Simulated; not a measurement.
C in space group I4_132 (No. 214; C on 8a) under volume change, PBEsol in a plane-wave PAW code, scaled uniformly.

```tsv
V (Å³/atom)	E − E(relaxed) (meV/atom)	P (GPa)
7.864	66.6	29.46
8.123	28.2	18.24
8.382	(withheld)	(withheld)
8.642	0.0	0.02
8.901	6.1	-7.36
9.160	23.3	-13.78
9.419	(withheld)	(withheld)
```

What belongs in the gaps?


- 9.419, E − E(relaxed) (meV/atom): 50.2
- 9.419, P (GPa): -19.36
- 8.382, E − E(relaxed) (meV/atom): 6.7
- 8.382, P (GPa): 8.50

What does a third-order Birch–Murnaghan fit give for V₀, B₀ and B′?

V₀ = 8.64 Å³/atom, B₀ = 263 GPa, B′ = 3.6.

The start of the workflow was typed in or built on a structure type; neither database checked (COD, Materials Project) lists it. It is not the phase usual at ambient conditions (space group No. 194, 227). The PBEsol relaxation kept the symmetry of its start. At this level the phase is mechanically unstable.

Potentials: the earlier of the program's two PAW sets. The files were generated under PBE; for other functionals the program regenerates the frozen cores, and for LDA and PBEsol the local potential too.
